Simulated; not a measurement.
**ThB4Mo, a database entry at a rescaled volume**

```
CELL_PARAMETERS angstrom
3.71388 4.79464 0.00000
3.71388 -4.79464 0.00000
0.00000 0.00000 -3.74417
ATOMIC_POSITIONS crystal
B 0.37900 0.37900 0.50000
B 0.62100 0.62100 0.50000
Mo 0.17080 0.17080 0.00000
Mo 0.82920 0.82920 0.00000
B 0.09300 0.90700 0.50000
B 0.90700 0.09300 0.50000
B 0.38900 0.07900 0.50000
B 0.61100 0.92100 0.50000
B 0.07900 0.38900 0.50000
B 0.92100 0.61100 0.50000
Th 0.30210 0.69790 0.00000
Th 0.69790 0.30210 0.00000
```

The numbers come from plane-wave PAW DFT: r2SCAN, no spin polarisation, 500 eV, 5×5×8 Γ-centred k points, fermi-dirac occupations (width 0.1 eV). Nothing was relaxed.

**Question.** Which atom feels the largest force, and which way?

**Answer.** The largest is on B7 (and as large on other atoms): 1.65 eV/Å, components (-1.64, -0.08, 0.00). It makes 123° with the line to a nearest neighbour, B1 at 1.84 Å.

**Question.** Is the cell too large or too small?

**Answer.** The pressure is 5.0 GPa (compression positive), so with the atoms held at these fractions the cell would first expand; the forces are large, so a full relaxation may end otherwise. The principal stresses 3.7, 5.0, 6.4 GPa differ, so its shape would change too.

**Question.** What is the formation energy?

**Answer.** -0.56 eV an atom against the elements' usual phases (free molecules for gases, crystals otherwise, with no correction for O₂ or N₂), so it is bound against them; other compounds may still compete. Relaxing would lower it.

**Question.** What happens at the Fermi level?

**Answer.** It is a metal, with about 4.4 states/eV a cell as the mean within 0.25 eV of the Fermi level, mostly Mo d (53 %), B p (18 %) and Th f (13 %).

Origin: a database entry at a rescaled volume. Caveats: atoms or cell far from equilibrium.

Time and hardware: the run behind this (12 atoms in its input) needed 46 s on one thread (processor not recorded). The program was a development build.
